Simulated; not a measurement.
Values for one crystal, relaxed and computed with plane-wave PAW PBEsol; other levels are named.

| Item | Result |
|---|---|
| Volume per atom | 25.77 Å³ |
| Band gap | 0.84 eV (indirect) |
| Electronic dielectric constant ε∞ (DFPT) | 9.00 (xx = yy), 9.19 (zz) |
| Formation energy from the elements (no fitted shifts) | -844 meV/atom |
| Smallest direct gap on the standard path | 1.96 eV |
| Conduction-band minimum | at K (2 equivalent valleys) |
| Debye temperature from the elastic constants | 245 K |

**Question.** Which of these materials gives this?
A) MgTe, NiAs type
B) In2HgTe4, I-4 (In on 2d, In on 2b, Hg on 2a, Te on 8g)
C) MgH2, rutile
D) MgS, rock salt

**Answer.** A, MgTe, NiAs type

Space group P6_3/mmc (NiAs type). The workflow started from a Materials Project entry (that database holds measured and hypothetical structures alike); the Crystallography Open Database copy checked does not list it. COD files the formula under space group No. 186. Whether it is the stable phase at ambient conditions was not checked. Symmetry was held in the PBEsol relaxation; its stability against distortions is not shown here. The references are the lowest solids computed at this level, not always the standard phases. Scalar-relativistic: spin–orbit coupling is off unless named, which matters more the heavier the elements.

Potentials: the later of the program's two PAW sets.
